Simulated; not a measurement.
## Screening candidate structures of CdTe6

These are results of an electronic-structure code, DFT PBE, scalar-relativistic, plane waves, PAW, not measurements. The screen uses 420 eV, coarse Γ-centred meshes (up to 0.6 Å⁻¹ on the start cell), Gaussian smearing of 0.2 eV, tolerances of 0.08 eV/Å and 0.8 GPa and 16 steps at most, with the symmetry of each start kept. No spin polarisation. Energies are free energies per atom, good to about 0.1 eV/atom between metallic cells, end volumes are rough, and groups of ends are read at 0.1 Å.

The candidates are structure types from databases with the species swapped, cells proposed by chemical analogy and random cells on Wyckoff sites, with guessed sizes.

```csv
#,made from,sites,V start (Å³/atom)
1,Ti6O cell (P-31m),Cd 1a; Te 6k,37.7
2,Zn6Mo cell (Fm-3m),Cd 4a; Te 24d,34.6
3,random sites (R3m),"Cd 3a; Te 9b, 9b",32.4
4,proposed by analogy (R-3m),"Cd 3a; Te 6c, 6c, 6c",31.2
5,SmC6 cell (P6/mmm),Cd 1a; Te 6k,26.8
6,random sites (R-3m),"Cd 3a; Te 9e, 9d",38.3
7,proposed by analogy (P3m1),"Cd 1a; Te 1b, 1a, 1c, 1c, 1a, 1b",31.6
8,random sites (P6/mmm),Cd 1b; Te 6j,40.7
9,LaB6 cell (Pm-3m),Cd 1a; Te 6f,30.7
10,random sites (P6/mmm),"Cd 1a; Te 1b, 3f, 2e",33.3
11,RuF6 cell (Im-3m),Cd 2a; Te 12e,44.1
12,random sites (Fm-3m),Cd 4b; Te 24e,33.8
13,ReCl6 cell (R-3),Cd 3a; Te 18f,31.2
14,proposed by analogy (P-4m2),"Cd 1a; Te 2g, 2f, 2g",31.5
15,MoCl6 cell (P-31m),Cd 1b; Te 6k,32.5
16,random sites (P6/mmm),Cd 1a; Te 6m,32.1
17,random sites (Pmmm),"Cd 1c; Te 4z, 1e, 1h",32.4
18,random sites (R-3m),"Cd 3b; Te 9d, 9e",37.8
19,random sites (P4/mmm),"Cd 1a; Te 4i, 2f",32.9
20,CeB6 cell (Pm-3m),Cd 1b; Te 6e,30.2
21,random sites (P-6m2),"Cd 1a; Te 3k, 1e, 2i",40.6
22,random sites (P6/m),Cd 1a; Te 6k,37.4
23,random sites (P6/mmm),Cd 1b; Te 6k,33.8
24,random sites (I4/mmm),"Cd 2b; Te 8i, 4e",35.8
25,random sites (P6/mmm),"Cd 1b; Te 2e, 4h",32.4
26,random sites (P4mm),"Cd 1b; Te 1a, 4f, 1a",37.2
27,random sites (P4/mmm),"Cd 1d; Te 2g, 4j",31.6
28,random sites (F-43m),Cd 4a; Te 24g,32.4
29,random sites (Cmmm),"Cd 2a; Te 4h, 4l, 4e",33.5
30,random sites (F-43m),"Cd 4c; Te 16e, 4a, 4b",33.6
31,random sites (P3m1),Cd 1a; Te 6e,34.8
32,TcF6 cell (I4/mmm),"Cd 2a; Te 8i, 4e",44.1
33,random sites (Im-3m),Cd 2a; Te 12d,33.6
34,random sites (Fm-3m),Cd 4a; Te 24e,32.5
```

Question: Which candidates end lowest after the short relaxation, and how do the others rank?

Answer: The lowest end, though stopped early, has space group P6/mmm (No. 191) and 33.2 Å³/atom; only candidate 8 reaches it. The lowest start before relaxing, candidate 4, ends close behind.

```tsv
#	E start (eV/atom)	E end (eV/atom)	end group	V end (Å³/atom)	finished	same end as
8	1.92	0.00	P6/mmm	33.2	stopped early	-
4	0.15	0.13	R-3m	31.8	yes	-
7	0.23	0.15	P3m1	34.7	yes	-
14	0.88	0.17	P-4m2	37.2	yes	-
1	0.76	0.26	P-31m	31.9	yes	-
15	1.27	0.26	P-31m	31.8	yes	1
13	1.30	0.31	R-3	30.7	yes	-
29	0.81	0.35	Cmmm	34.1	yes	-
25	0.45	0.38	P6/mmm	37.5	yes	-
3	0.60	0.42	R3m	32.1	yes	-
22	4.14	0.43	P6/mmm	29.4	stopped early	-
26	2.09	0.44	P4mm	41.8	yes	-
24	1.78	0.44	I4/mmm	41.4	yes	-
19	2.07	0.47	P4/mmm	39.9	yes	-
16	3.38	0.48	P6/mmm	48.8	yes	-
2	0.52	0.48	Fm-3m	31.3	yes	-
18	0.61	0.48	Fm-3m	31.8	yes	2
28	1.58	0.48	Fm-3m	31.1	yes	2
6	0.62	0.48	R-3m	31.3	yes	2
20	3.59	0.51	Pm-3m	59.2	yes	-
9	3.34	0.51	Pm-3m	59.7	yes	20
27	1.67	0.51	P4/mmm	43.5	yes	-
12	0.71	0.55	Fm-3m	40.9	yes	-
34	0.79	0.55	Fm-3m	40.9	yes	12
10	2.69	0.56	P6/mmm	57.6	yes	-
21	2.14	0.59	P-6m2	57.1	yes	-
33	1.15	0.61	Im-3m	47.4	yes	-
5	14.50	0.63	P6/mmm	38.3	stopped early	-
11	1.33	0.70	Im-3m	44.9	yes	-
32	1.36	0.70	Im-3m	44.9	yes	11
17	8.62	0.71	Pmmm	36.4	stopped early	-
31	8.02	0.73	P6mm	35.7	stopped early	-
30	2.71	0.82	F-43m	48.6	yes	-
23	10.24	0.92	P6/mmm	32.4	stopped early	-
```

Energies count from the lowest end; groups are read at 0.1 Å. Cells stopped early, at the step cap or the time limit, are upper bounds. Ends are matched loosely, so a merged end can be a slightly distorted copy, and ends listed apart can be strained forms of one structure.

These runs have no spin–orbit coupling, which can matter for Te. The runs shown took about 42 CPU minutes on Intel(R) Xeon(R) Platinum 8375C CPU @ 2.90GHz (Ice Lake), a shared host. Some structure types and database cells were kept out of the candidates from the start, so a known form may be missing.
